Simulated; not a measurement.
A starting guess for Te:

```yaml
crystal:
  lattice:
    - [3.17000, 0.00000, 0.00000]
    - [0.00000, 3.17000, 0.00000]
    - [0.00000, 0.00000, 3.17000]
  atoms:
    - { symbol: Te, position: [0.00000, 0.00000, 0.00000] }
```

Problem. What pressure does plane-wave PAW r²SCAN find here?

Solution. 1.5 GPa.

Problem. Cell and atoms are relaxed under the start's symmetry. What changes?

Solution. The volume grows by 2.7 % and the energy changes by -4 meV/atom; space group Pm-3m. Structure at the end of this first relaxation, on a coarse k-mesh:
```yaml
crystal:
  lattice:
    - [3.19817, 0.00000, 0.00000]
    - [0.00000, 3.19817, 0.00000]
    - [0.00000, 0.00000, 3.19817]
  atoms:
    - { symbol: Te, position: [0.00000, 0.00000, 0.00000] }
```

The start of the workflow was typed in or built on a structure type; neither database checked (COD, Materials Project) lists it. It is not the phase usual at ambient conditions (space group No. 152). The cell was relaxed with r²SCAN under the symmetry of its start; its stability against distortions is not shown here. Scalar-relativistic: spin–orbit coupling is off unless named, which matters more the heavier the elements.

Potentials: the earlier of the program's two PAW sets. The files were generated under PBE; for other functionals the program regenerates the frozen cores, and for LDA and PBEsol the local potential too.
